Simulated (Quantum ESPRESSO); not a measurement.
**How field gradients follow strain in TaN (P-6m2)**

```xyz
2
Lattice="2.9399 0.0000 0.0000 -1.4700 2.5461 0.0000 0.0000 0.0000 2.8902" Properties=species:S:1:pos:R:3 pbc="T T T"
Ta     0.0000     0.0000     1.4451
N      1.4700     0.8487     0.0000
```
The cell comes from the Materials Project (a computed structure). It is TaN in P-6m2; whether this form has been observed was not checked. Stability against distortions was not tested. The run has no spin polarisation.

The last row's change in full: strained by +2 % along the unique axis and by -1 % across it, fractional positions kept; the other rows go along the same path.

Method: field gradients by a PBE PAW density (pw.x of a modified build of Quantum ESPRESSO, JTH datasets) with the all-electron reconstruction of Petrilli and co-workers, 25 Ha, k-mesh 15×15×14 through Γ. Values are those of the named site's first atom. Cores are frozen. Ta had no test against all-electron runs. Spin–orbit coupling is left out, a limit on Ta. This crystal comes out metallic or nearly gapless here; its field gradients are sensitive to mesh and smearing.

Unchanged cell: Vzz Ta (a.u.) = 0.275, Vzz N (a.u.) = 0.010.

### Question
How do these values move along the path (axial strain (%): -2, -1, +1, +2)?

### Answer
```json
[
 {"axial strain (%)": "-2", "Vzz Ta (a.u.)": "0.087", "Vzz N (a.u.)": "-0.046"},
 {"axial strain (%)": "-1", "Vzz Ta (a.u.)": "0.183", "Vzz N (a.u.)": "-0.018"},
 {"axial strain (%)": "0", "Vzz Ta (a.u.)": "0.275", "Vzz N (a.u.)": "0.010"},
 {"axial strain (%)": "+1", "Vzz Ta (a.u.)": "0.363", "Vzz N (a.u.)": "0.038"},
 {"axial strain (%)": "+2", "Vzz Ta (a.u.)": "0.446", "Vzz N (a.u.)": "0.064"}
]
```

As single numbers, gradients under 0.02 a.u. lie near what cutoff and mesh leave (some 0.003 a.u. in our sweeps); these rows share cutoff and mesh counts, so their differences are steadier.
